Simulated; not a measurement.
BN:
```yaml
crystal:
  lattice:
    - [2.16371, 1.24926, 0.00000]
    - [-2.16371, 1.24926, 0.00000]
    - [-1.44945, 0.00000, 3.29010]
  atoms:
    - { symbol: B, position: [0.00279, 0.99721, 0.99378] }
    - { symbol: N, position: [0.33587, 0.66413, 0.99303] }
```

Relaxed with r²SCAN+D4.

Problem. Map the electron localisation function on the plane through (0.003, 0.997, 0.994) spanned by u = [1, 1, 0] and v = [1, -1, 0] in lattice vectors, from DFT-r²SCAN+D4 with PAW potentials.

Solution. x is the fraction of u, y of v (the angle between them is 90°; rows are the nearest grid lines); atoms in the plane: B at (0.00, 0.00), B at (0.50, 0.50), N at (0.00, 0.33), N at (0.50, 0.83).
```
|  .+%%%###%%%+.  |
|  +@@@@%#%@@@@+  |
|.-%@@@%+=+%@@@%-.|
|-=%@@%*. .*%@@%=-|
|:=*%%#=. .=#%%*=:|
|.:=*##*=-=*##*=:.|
| .:+#%%%%%%%#+:. |
|  .-*%@@@@@%*-.  |
|  .:=*%@@@%*=:.  |
|..::--=***=--::..|
|=+++=:.   .:=+++=|
|##%%%+.   .+%%%##|
|#%@@@@+   +@@@@%#|
|=+%@@@%-.-%@@@%+=|
| .*%@@%=-=%@@%*. |
| .=#%%*=:=*%%#=. |
|-=*##*=:.:=*##*=-|
|%%%%#+:. .:+#%%%%|
|@@@%*-.   .-*%@@@|
|@@%*=:.   .:=*%@@|
|**=--::...::--=**|
|  .:=+++=+++=:.  |
|  .+%%%###%%%+.  |
```
Scale: ten equal steps from 0.000 (start of ' ') to 0.929 (end of '@'), in the order ' .:-=+*#%@'; x runs from 0.000 to 1.00, y from 0.000 (bottom) to 1.00 (top).

The density is the valence pseudo-density with augmentation charge, so density and ELF within about 1 Å of a nucleus are not all-electron values.

Space group Cm. The workflow started from a Materials Project entry (that database holds measured and hypothetical structures alike); the Crystallography Open Database copy checked does not list it. It is not the phase usual at ambient conditions (space group No. 186, 194, 216). The cell lies within 0.08 Å of space group R3m, so the lower symmetry may be a remainder of the relaxation. The r²SCAN+D4 relaxation kept the symmetry of its start; whether a distortion lowers the energy is not shown.

Potentials: the later of the program's two PAW sets.
